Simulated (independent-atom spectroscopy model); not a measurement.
Model calculation of the angle-resolved photoelectron peak ratio of a uniform film on a substrate, with effective attenuation lengths from TPP-2M inelastic mean free paths (nominal band gaps) corrected for elastic scattering by the single-scattering albedo, Dirac-Hartree-Slater cross sections, magic-angle geometry in the dipole approximation. Angles are from the surface normal. Film PbS (6.95 g/cm³) on SiC (3.21 g/cm³), photon energy 9251.7 eV, peaks Pb 3p3/2 (film) and Si 1s (substrate).

Attenuation lengths: 8.45 nm for the film peak in the film, 9.93 nm for the substrate peak in the film and 11.2 nm in the substrate.

**Question.** The model is R = R∞·[1 − exp(−d/(L_f cos θ))]/exp(−d/(L_s cos θ)), with L_f and L_s the lengths of the film and substrate peaks in the film, and R∞ = 1.848 the ratio of the two bulk signals. How thick is the film?

```tsv
emission angle (°)	film/substrate ratio
0	0.162
10	0.165
20	0.173
30	0.188
40	0.214
45	0.232
50	0.257
55	0.289
```

**Answer.** d = 0.72 nm. At normal emission 1 − exp(−d/L_f) = 0.0817 and exp(−d/L_s) = 0.930, which gives R ≈ 0.162.
